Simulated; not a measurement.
SiSe2:
```
SiSe2
1.0
   -2.92973     4.74192     2.91905
    2.92973    -4.74192     2.91905
    2.92973     4.74192    -2.91905
Si Se
2 4
Direct
  0.25000   0.25000   0.00000
  0.75000   0.75000   0.00000
  0.87367   0.22266   0.09633
  0.12633   0.77734   0.90367
  0.62633   0.72266   0.34900
  0.37367   0.27734   0.65100
```

Relaxed with PBE+D3(BJ).

Question: Give charges and volumes of the independent atoms from Bader basins, PBE+D3(BJ) (plane waves, PAW).

Answer: 

```csv
atom,Bader charge (e),Bader volume (Å³)
Si1,+2.02,9.3
Se3,-1.01,35.9
```

Space group Ibam. The cell was relaxed with PBE+D3(BJ) under the symmetry of its start; of distortions, only those at the zone centre were tested.

Potentials: the later of the program's two PAW sets.
